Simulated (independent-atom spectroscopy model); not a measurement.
## X-ray reflectivity of CeO₂ / Cu / Co / CaF₂ / SrTiO₃

Calculated: specular X-ray reflectivity by Parratt recursion with Névot-Croce roughness and Henke factors; no beam divergence or background; θ is the grazing angle of incidence, not 2θ. Photon energy 17479.3 eV; layers from the top.

| layer | density (g/cm³) | thickness (nm) | roughness of its top (nm) |
| --- | --- | --- | --- |
| CeO₂ | 6.25 | 12.8 | 0.66 |
| Cu | 7.85 | 2.28 | 0.76 |
| Co | 7.84 | 12.2 | 0.62 |
| CaF₂ | 3.1 | 52 | 0.19 |
| SrTiO₃ | 5.12 | substrate | 0.46 |

(θ (°), log₁₀ R): (0.060, -0.01), (0.070, -0.02), (0.080, -0.02), (0.090, -0.02), (0.100, -0.03), (0.110, -0.03), (0.120, -0.04), (0.130, -0.05), (0.140, -0.06), (0.150, -0.09), (0.160, -0.14), (0.170, -0.34), (0.180, -0.96), (0.190, -0.82), (0.200, -0.71), (0.210, -0.84), (0.220, -1.75), (0.230, -1.86), (0.240, -1.50), (0.250, -1.28), (0.260, -1.68), (0.270, -1.92), (0.280, -2.70), (0.290, -2.26), (0.300, -2.17), (0.310, -1.84), (0.320, -2.07), (0.330, -2.75), (0.340, -3.04), (0.350, -2.87), (0.360, -2.21), (0.370, -2.32), (0.380, -2.24), (0.390, -2.37), (0.400, -3.23), (0.410, -4.26), (0.420, -3.42), (0.430, -2.73), (0.440, -2.86), (0.450, -2.93), (0.460, -3.00), (0.470, -4.31), (0.480, -3.81), (0.490, -3.52), (0.500, -2.90), (0.510, -2.83), (0.520, -3.11), (0.530, -3.13), (0.540, -3.51), (0.550, -4.55)

The reflectivity stays below one half from 0.17° on. Away from its ends the grid shows 7 minima deeper than 0.02 in log₁₀ R, and log₁₀ R is -4.6 at 0.55°. Above the critical angle this step would barely resolve the fastest fringes.
